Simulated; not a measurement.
Li₂O (anti-fluorite, space group No. 225) under volume change, HSE06 (plane waves, PAW), scaled uniformly.

```
V (Å³/atom)  E − E(relaxed) (meV/atom)     P (GPa)  gap on the k-mesh (eV)
-----------  -------------------------  ----------  ----------------------
7.225                       (withheld)  (withheld)              (withheld)
7.464                              8.6        6.13                    6.81
7.702                              2.0        2.82                    6.73
7.940                              0.0       -0.04                    6.66
8.178                       (withheld)  (withheld)              (withheld)
8.416                              7.2       -4.63                    6.52
8.655                             15.5       -6.47                    6.46
```

Question: Some entries are withheld; supply them.

Answer: 
- 8.178, E − E(relaxed) (meV/atom): 1.9
- 8.178, P (GPa): -2.50
- 8.178, gap on the k-mesh (eV): 6.59
- 7.225, E − E(relaxed) (meV/atom): 20.5
- 7.225, P (GPa): 9.96
- 7.225, gap on the k-mesh (eV): 6.88

Question: What does a third-order Birch–Murnaghan fit give for V₀, B₀ and B′?

Answer: V₀ = 7.94 Å³/atom, B₀ = 88.4 GPa, B′ = 3.9.

Question: How does the gap respond to pressure near equilibrium?

Answer: dE_g/d ln V ≈ -2.4 eV, so dE_g/dP = −(dE_g/d ln V)/B₀ ≈ 27 meV/GPa (for the gap sampled on this mesh).

Space group Fm-3m (anti-fluorite). The HSE06 relaxation kept the symmetry of its start.

Potentials: the later of the program's two PAW sets.
